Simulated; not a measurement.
MnO:
```yaml
crystal:
  lattice:
    - [3.37185, 0.00000, 0.00000]
    - [-1.68593, 2.92011, 0.00000]
    - [0.00000, 0.00000, 5.34186]
  atoms:
    - { symbol: Mn, position: [0.33333, 0.66667, 0.00652] }
    - { symbol: Mn, position: [0.66667, 0.33333, 0.50652] }
    - { symbol: O, position: [0.33333, 0.66667, 0.37991] }
    - { symbol: O, position: [0.66667, 0.33333, 0.87991] }
```
The run is spin-polarised.

Relaxed with r²SCAN. Signs of the starting moments, in the order of the atoms: + − 0 0.

### Question
Give charges and volumes of the independent atoms from Bader basins, r²SCAN (plane waves, PAW).

### Answer


```csv
atom,Bader charge (e),Bader volume (Å³)
Mn1,+1.42,11.8
Mn2,+1.42,11.8
O3,-1.42,14.5
O4,-1.42,14.5
```

Space group P6_3mc (wurtzite). The workflow started from an entry of the Crystallography Open Database (COD), which files this formula under 2 space groups. It is not the phase usual at ambient conditions (space group No. 225). The r²SCAN relaxation kept the symmetry of its start, as lowered by the spin order; its stability against distortions is not shown here. Spin order of the final state: antiferromagnetic, chosen from 2 collinear starts compared on coarse meshes (ties went to the first, and starts can fall back to one state), not a proven ground state. Other orbital occupations within this spin state were not tried. No Hubbard U is applied.

Potentials: the later of the program's two PAW sets.
